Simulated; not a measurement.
Relaxed-ion elastic tensor of SiSe2 in space group Ibam (No. 72; Se on 8j, Si on 4a) in GPa (Voigt order), r²SCAN+D4 (plane waves, PAW); density 3.62 g/cm³, 28.44 Å³ per atom.

```
13.5   9.9  -1.5   0.0   0.0   0.0
 9.9  12.0   4.9   0.0   0.0   0.0
-1.5   4.9  99.2   0.0   0.0   0.0
 0.0   0.0   0.0   5.3   0.0   0.0
 0.0   0.0   0.0   0.0   0.4   0.0
 0.0   0.0   0.0   0.0   0.0   9.3
```

Problem. Is the crystal mechanically stable?

Solution. On the edge, within the error: the smallest eigenvalue of C is 0.4 GPa.

Problem. Work out the Voigt and Reuss bounds. Is their mean of use?

Solution. K_V = 16.8, K_R = 10.5; G_V = 10.4, G_R = 1.4 GPa. The bounds lie so far apart that a Hill average or a Debye temperature from it would say little.

The r²SCAN+D4 relaxation kept the symmetry of its start; of distortions, only those at the zone centre were tested.

Potentials: the later of the program's two PAW sets.
